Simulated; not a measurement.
## PaZn (CsCl-type structure)

Computed with an electronic-structure code (plane waves, PAW, 420 eV cutoff): PBEsol, scalar-relativistic, collinear spin, Γ-centred 10×10×10 mesh, 0.05 eV Gaussian smearing. The datasets are the program's generated set soft_2.

```
Pa Zn
1.0
     3.45107    0.00000    0.00000
     0.00000    3.45107    0.00000
     0.00000    0.00000    3.45107
Pa Zn
1 1
Direct
  0.00000 0.00000 0.00000
  0.50000 0.50000 0.50000
```

The cell came from substitution into a structure type; no database entry of this phase was matched, which doesn't show that none exists.

Magnetic state: non-magnetic, site spin moments none.

The cell has space group Pm-3m (read at 0.01 Å). In it the stress is -0.05, -0.05, -0.05, 0.00, 0.00, 0.00 GPa and the largest force component 0.000 eV/Å. Each change below starts from this cell, without further relaxation. Stress is in GPa, positive in compression, in the order xx, yy, zz, yz, xz, xy; energies are counted from the cell above and are free energies with the smearing's entropy, which match forces and stress in a metal.

What happens when atom 1 (Pa) is moved by 0.20 Å along y?

The energy changes by 94.7 meV per cell, and the force on it along the shift is -0.964 eV/Å (−F/u = 4.82 eV/Å²). Stress: 1.48, 0.22, 1.48, 0.00, 0.00, 0.00.
```tsv
atom	Fx (eV/Å)	Fy	Fz
Pa1	0.000	-0.964	0.000
Zn2	0.000	0.964	0.000
```
In a harmonic crystal the energy would rise by −½F·u = ½ × 4.82 × 0.20² eV = 96.4 meV, which matches.

What stress follows from an engineering strain of -2 % in xy, atoms carried along?

-0.02, -0.02, 0.02, 0.00, 0.00, 0.89 GPa; the energy changes by 2.2 meV per cell.
The change of the stress over the strain gives a clamped-atom stiffness of about 45 GPa for this component.
In a harmonic crystal the energy would rise by V(½Cε² − σ₀ε), with σ₀ the stress of the unstrained cell, = 2.3 meV, which matches.

No spin–orbit coupling, a notable omission for heavy elements. The run wasn't fully tested for a lower electronic state. The starting moments died out; a magnetic state reached from other starts isn't excluded.

Timing: 3 timed runs behind this (inputs of 2 atoms) needed 8.5 to 16 s of wall time each, on 4 threads (processor not recorded). The program was a development build.
